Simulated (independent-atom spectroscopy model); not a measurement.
Simulated: angle-resolved photoelectron peak ratio of a uniform film on a substrate, with effective attenuation lengths from TPP-2M inelastic mean free paths (nominal band gaps) corrected for elastic scattering by the single-scattering albedo, Dirac-Hartree-Slater cross sections, magic-angle geometry in the dipole approximation. Angles are from the surface normal. Film Ta (14.93 g/cm³) on Si (2.33 g/cm³), photon energy 1486.7 eV, peaks Ta 4d5/2 (film) and Si 2s (substrate).

Attenuation lengths: 1.57 nm for the film peak in the film, 1.65 nm for the substrate peak in the film and 2.75 nm in the substrate.

Problem. The model is R = R∞·[1 − exp(−d/(L_f cos θ))]/exp(−d/(L_s cos θ)), with L_f and L_s the lengths of the film and substrate peaks in the film, and R∞ = 5.499 the ratio of the two bulk signals. How thick is the film?

```
emission angle (°)  film/substrate ratio
                 0                  5.39
                10                  5.50
                20                  5.87
                30                  6.58
                40                  7.86
                45                  8.86
                50                  10.3
                55                  12.4
```

Solution. d = 1.1 nm. At normal emission 1 − exp(−d/L_f) = 0.503 and exp(−d/L_s) = 0.513, which gives R ≈ 5.39.
